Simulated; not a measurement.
Input:

Input:
```yaml
crystal:
  lattice:
    - [-1.5775, 1.5775, 1.5775]
    - [1.5775, -1.5775, 1.5775]
    - [1.5775, 1.5775, -1.5775]
  atoms:
    - { symbol: W, position: [0.0, 0.0, 0.0] }
kpoints:
  mp_grid: { grid: [15, 15, 15] }
basis: { xc_grid: 2 }
hamiltonian:
  xc: lda
  pseudopotentials: { kind: paw }
scf:
  occupations: { method: gaussian, width: 0.1 }
relax:
  f_tol: 0.02
  max_steps: 150
  cell: {}
output: { eigenvalues: true }
```

Output (shortened):

```
Pseudopotential: W, paw, valence charge 14
Functional definition: SPW92
Crystal: 1 atoms, lattice volume = 15.702 Å³
Basis set: ecut = 420 eV, 321 PW (Γ), exchange–correlation on 40×40×40 points (8 copies of the dense FFT grid, shifted against one another)
Bands: 11, of which v1, the nominal top of the filled ones, is band 7 counted from 1 (6 counted from 0)
Symmetry: 48 space group operations
Space group: Im-3m (ITA 229), of the structure as read, at distance tolerance 2.5e-5 Å
k-points: 120 of 3375
SCF iter   1: F=—  HF=-10129.839703 eV  |F-HF|=—  |Δ(HF+E_count)|=         —  Δρ=4.51e-3  dr2=2.02e-3  ethr=1.77e-3  ⟨swp⟩=5.0  Hψ=6963  notcnv=0
preconditioner: auto → none
SCF iter   2: F=—  HF=-10129.838781 eV  |F-HF|=—  |Δ(HF+E_count)|=   9.21e-4  Δρ=1.97e-3  dr2=2.06e-4  ethr=1.44e-5  ⟨swp⟩=1.9  Hψ=2542  notcnv=0
SCF iter   3: F=—  HF=-10129.838800 eV  |F-HF|=—  |Δ(HF+E_count)|=   1.83e-5  Δρ=5.06e-4  dr2=9.43e-6  ethr=1.47e-6  ⟨swp⟩=2.0  Hψ=1612  notcnv=0
SCF iter   4: F=—  HF=-10129.838802 eV  |F-HF|=—  |Δ(HF+E_count)|=   2.38e-6  Δρ=3.26e-5  dr2=1.29e-7  ethr=6.73e-8  ⟨swp⟩=1.3  Hψ=1494  notcnv=0
iter 5 did not close the SCF: its close was put off for the readings that it lacked (scf_convergence_deferred on its scf_iter line)
SCF iter   5: F=-10129.838802 eV  HF=-10129.838802 eV  |F-HF|=1.40e-10  |Δ(HF+E_count)|=   6.31e-8  Δρ=4.00e-6  dr2=5.52e-10  ethr=9.19e-10  ⟨swp⟩=2.0  Hψ=1971  notcnv=0
SCF iter   6: F=-10129.838802 eV  HF=-10129.838802 eV  |F-HF|=9.09e-12  |Δ(HF+E_count)|=  5.46e-12  Δρ=2.90e-7  dr2=1.06e-11  ethr=3.94e-12  ⟨swp⟩=1.7  Hψ=3937  notcnv=0
SCF 1 converged in 6 iterations: F = -10129.838802 eV  dr2 = 1.06e-11
relax step   1: F+E_penalty+E_count = -10129.83880205 eV  Δ(F+E_penalty+E_count) = +0.000e0 eV  max|allowed force component| = 0.000e0 eV/Å  Δτ_max = 0.0000 Å  P = -5.831 GPa  Ω = 15.702 Å³  (6 SCF iters, dr2 threshold 1.00e-7 eV, accepted)
Crystal: 1 atoms, lattice volume = 14.687 Å³
iter 1 solved again at ethr=1.73e-6 eV; its pass at ethr=3.10e-3 eV (dr2=2.42e-4 eV) is discarded
SCF iter   1: F=—  HF=-10129.804736 eV  |F-HF|=—  |Δ(HF+E_count)|=         —  Δρ=2.31e-3  dr2=2.52e-4  ethr=1.73e-6  ⟨swp⟩=2.1  Hψ=10092  notcnv=0
preconditioner: auto → none
SCF iter   2: F=—  HF=-10129.804792 eV  |F-HF|=—  |Δ(HF+E_count)|=   5.66e-5  Δρ=1.05e-3  dr2=3.14e-5  ethr=1.73e-6  ⟨swp⟩=2.1  Hψ=2135  notcnv=0
SCF iter   3: F=—  HF=-10129.804837 eV  |F-HF|=—  |Δ(HF+E_count)|=   4.47e-5  Δρ=1.98e-4  dr2=1.29e-6  ethr=2.24e-7  ⟨swp⟩=2.0  Hψ=1440  notcnv=0
SCF iter   4: F=-10129.804839 eV  HF=-10129.804839 eV  |F-HF|=3.09e-9  |Δ(HF+E_count)|=   1.58e-6  Δρ=9.35e-6  dr2=2.85e-9  ethr=7.14e-10  ⟨swp⟩=5.5  Hψ=6354  notcnv=0
SCF 2 converged in 4 iterations: F = -10129.804839 eV  dr2 = 2.85e-9
relax step   2: F+E_penalty+E_count = -10129.80483874 eV  Δ(F+E_penalty+E_count) = +3.396e-2 eV  max|allowed force component| = 0.000e0 eV/Å  Δτ_max = 0.0000 Å  P = +17.909 GPa  Ω = 14.687 Å³  energy of the carried Pulay correction = +2.623e-4 eV  (4 SCF …
Crystal: 1 atoms, lattice volume = 15.440 Å³
iter 1 solved again at ethr=1.48e-6 eV; its pass at ethr=3.10e-3 eV (dr2=2.08e-4 eV) is discarded
SCF iter   1: F=—  HF=-10129.844001 eV  |F-HF|=—  |Δ(HF+E_count)|=         —  Δρ=1.75e-3  dr2=1.68e-4  ethr=1.48e-6  ⟨swp⟩=2.4  Hψ=9838  notcnv=0
preconditioner: auto → none
SCF iter   2: F=—  HF=-10129.844024 eV  |F-HF|=—  |Δ(HF+E_count)|=   2.22e-5  Δρ=7.79e-4  dr2=1.87e-5  ethr=1.20e-6  ⟨swp⟩=2.3  Hψ=2198  notcnv=0
SCF iter   3: F=—  HF=-10129.844047 eV  |F-HF|=—  |Δ(HF+E_count)|=   2.37e-5  Δρ=1.64e-4  dr2=9.13e-7  ethr=1.34e-7  ⟨swp⟩=2.0  Hψ=1440  notcnv=0
SCF iter   4: F=—  HF=-10129.844050 eV  |F-HF|=—  |Δ(HF+E_count)|=   2.84e-6  Δρ=6.72e-6  dr2=1.53e-9  ethr=6.52e-9  ⟨swp⟩=2.0  Hψ=1455  notcnv=0
SCF iter   5: F=—  HF=-10129.844050 eV  |F-HF|=—  |Δ(HF+E_count)|=   1.14e-9  Δρ=5.17e-7  dr2=3.62e-11  ethr=1.09e-11  ⟨swp⟩=2.0  Hψ=2170  notcnv=0
SCF iter   6: F=-10129.844050 eV  HF=-10129.844050 eV  |F-HF|=1.82e-12  |Δ(HF+E_count)|=  1.46e-11  Δρ=1.63e-8  dr2=1.90e-14  ethr=1.00e-12  ⟨swp⟩=5.8  Hψ=4957  notcnv=0
SCF 3 converged in 6 iterations: F = -10129.844050 eV  dr2 = 1.90e-14
relax step   3: F+E_penalty+E_count = -10129.84405016 eV  Δ(F+E_penalty+E_count) = -5.248e-3 eV  max|allowed force component| = 0.000e0 eV/Å  Δτ_max = 0.0000 Å  P = -0.422 GPa  Ω = 15.440 Å³  energy of the carried Pulay correction = +6.610e-5 eV  (6 SCF iters, accepted)
Crystal: 1 atoms, lattice volume = 15.420 Å³
iter 1 solved again at ethr=2.22e-9 eV; its pass at ethr=3.10e-3 eV (dr2=3.11e-7 eV) is discarded
SCF iter   1: F=—  HF=-10129.844081 eV  |F-HF|=—  |Δ(HF+E_count)|=         —  Δρ=4.44e-5  dr2=8.81e-8  ethr=2.22e-9  ⟨swp⟩=2.3  Hψ=8819  notcnv=0
preconditioner: auto → none
SCF iter   2: F=-10129.844081 eV  HF=-10129.844081 eV  |F-HF|=1.60e-8  |Δ(HF+E_count)|=   2.45e-8  Δρ=2.06e-5  dr2=1.33e-8  ethr=6.29e-10  ⟨swp⟩=4.7  Hψ=4829  notcnv=0
SCF 4 converged in 2 iterations: F = -10129.844081 eV  dr2 = 1.33e-8
relax step   4: F+E_penalty+E_count = -10129.84408106 eV  Δ(F+E_penalty+E_count) = -3.090e-5 eV  max|allowed force component| = 0.000e0 eV/Å  Δτ_max = 0.0000 Å  P = +0.012 GPa  Ω = 15.420 Å³  energy of the carried Pulay correction = +7.121e-5 eV  (2 SCF …
Crystal: 1 atoms, lattice volume = 15.420 Å³
iter 1 solved again at ethr=5.39e-8 eV; its pass at ethr=3.10e-3 eV (dr2=7.55e-6 eV) is discarded
SCF iter   1: F=—  HF=-10129.844014 eV  |F-HF|=—  |Δ(HF+E_count)|=         —  Δρ=2.33e-5  dr2=1.87e-8  ethr=5.39e-8  ⟨swp⟩=3.0  Hψ=10694  notcnv=0
preconditioner: auto → none
SCF iter   2: F=—  HF=-10129.844014 eV  |F-HF|=—  |Δ(HF+E_count)|=   4.86e-7  Δρ=1.06e-5  dr2=3.42e-9  ethr=1.34e-10  ⟨swp⟩=2.1  Hψ=2070  notcnv=0
SCF iter   3: F=—  HF=-10129.844014 eV  |F-HF|=—  |Δ(HF+E_count)|=   5.43e-9  Δρ=8.67e-7  dr2=5.17e-11  ethr=2.44e-11  ⟨swp⟩=2.8  Hψ=1808  notcnv=0
SCF iter   4: F=-10129.844014 eV  HF=-10129.844014 eV  |F-HF|=3.64e-12  |Δ(HF+E_count)|=  5.46e-11  Δρ=1.87e-7  dr2=1.30e-12  ethr=1.00e-12  ⟨swp⟩=6.5  Hψ=5761  notcnv=0
SCF 5 converged in 4 iterations: F = -10129.844014 eV  dr2 = 1.30e-12
relax step   5: F+E_penalty+E_count = -10129.84401407 eV  Δ(F+E_penalty+E_count) = +6.699e-5 eV  max|allowed force component| = 0.000e0 eV/Å  Δτ_max = 0.0000 Å  P = +0.011 GPa  Ω = 15.420 Å³  stress off target by 1.10e-2 GPa  SCF on the basis re-selected at …
basis re-selected at this cell: Δ(F+E_penalty+E_count) = +6.699e-5 eV, ΔP = -0.001 GPa vs the last step
SCF converged after 4 iterations
Stability not checked: this state was not tested for a lower state beside it, because too few of the mixer's solves of this state at the end of the SCF gave a …
Free energy (F): -10129.844014 eV
Harris-Foulkes:  -10129.844014 eV  (|F-HF|=3.64e-12)
Internal energy: -10129.841794 eV  (E = F + TS)
E sigma→0 (E₀):  -10129.842904 eV
Entropy (-TS):   -0.002220 eV (-2.220 meV/atom)
Fermi energy:    22.968751 eV
--- Per-component energies (eV) ---
  E_band       = -76.559662
  E_kinetic    = 451.996654
  E_local      = -585.970584  (includes V_loc(G=0)·N_el)
  E_nonlocal   = 6.309995
  E_hartree    = 210.532261
  E_xc         = -265.648232
  E_vxc        = -239.711944  (∫ρ·V_xc dr)
  E_paw        = -8309.714250  (= ΣΔE_a)
  E_vpaw       = -130.248242  (= ΣTr[D̂ρ^β])
  E_aug_tail   = -0.000070  (compensation charges beyond the density's cutoff)
  E_ewald      = -1637.630721
  E_core_change = 0.283153  (= ΣΔE_core)
  E_smearing   = -0.002220  (= −TS)
  E_closure    = 0.000000  (closes the sum)
  Σ components = -10129.844014   (vs F -10129.844014, Δ=0.00e0)
  [band-id]    e_kinetic+e_local+e_nonlocal+2·e_hartree+e_vxc+e_vpaw+e_augmentation_tail = -76.559669   (vs E_band -76.559662, Δ=-6.95e-6)
--- Forces (eV/Å), atoms counted from 1 ---
  atom   1  W      0.00000000     0.00000000     0.00000000
  max |Σ_I F_I| component: 0.0 eV/Å
--- Stress (GPa, compression-positive) ---
        0.010952       0.000000       0.000000
        0.000000       0.010952       0.000000
        0.000000       0.000000       0.010952
  P = ⅓ Tr σ = 0.0110 GPa (0.110 kbar)
--- Band table (eV; the first three rows and the last of 120) ---
  k-point 0: bands = ["-51.1022", "-14.6377", "-14.6377", "-14.6377", "13.2369", "21.6595", "21.6595", "21.6595", "25.2165", "25.2165", "37.6503"]
  k-point 1: bands = ["-51.0956", "-14.7044", "-14.6584", "-14.6381", "13.4602", "21.5251", "21.6302", "21.8763", "25.0037", "25.2191", "37.8390"]
  k-point 2: bands = ["-51.0770", "-14.8900", "-14.7163", "-14.6392", "14.0914", "21.1664", "21.4895", "22.5160", "24.6188", "25.2415", "38.2693"]
  k-point 119: bands = ["-50.8380", "-15.6275", "-15.6158", "-15.6158", "16.9660", "17.0015", "27.7821", "27.7821", "28.1938", "31.1398", "32.1707"]
--- Relaxed structure (4 steps of the walk, 3 accepted, 1 SCFs on fresh bases) ---
  F+E_penalty+E_count = -10129.84401407 eV   max|allowed force component| = 0.000e0 eV/Å   (the final SCF, on the basis selected at the relaxed cell)
  cell:  # Å, volume = 15.4200 Å³
    - [-1.5679846924891507, 1.5679846924891507, 1.5679846924891507]
    - [1.5679846924891507, -1.5679846924891507, 1.5679846924891507]
    - [1.5679846924891507, 1.5679846924891507, -1.5679846924891507]
  atoms:
    - { symbol: W, position: [0.0, 0.0, 0.0] }
```

Cost: around 6 core-seconds (rough) on shared cores.

The cell was relaxed with LDA under the symmetry of its start. The run is not spin-polarised. Spin–orbit coupling is left out wherever it is not named.

Potentials: the later of the program's two PAW sets.

The program is a plane-wave DFT code.
